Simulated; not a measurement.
Problem. Monolayer NbGe₂N₄ (MA2Z4 (prismatic core, outer Z over the empty site)-type, P-6m2 in the vacuum cell, 7 atoms) is relaxed with PBE (plane waves, PAW). What in-plane lattice and thickness result?

Solution. a = 3.081 Å; 7.39 Å between the outermost nuclei.

Electronic character: metallic. Work function: 5.61 eV. Magnetic order: ferromagnetic. Net moment: 0.10 μB per atom.

The layer was typed in or built on a layer type; whether it exists free-standing was not checked. The cell was relaxed with PBE under the symmetry of its start; whether a distortion lowers the energy is not shown. The final state is ferromagnetic, the only order run, not a proven ground state. The cell computed holds one magnetic atom, so no antiferromagnetic order was within reach. No Hubbard U is applied.

Potentials: the later of the program's two PAW sets.
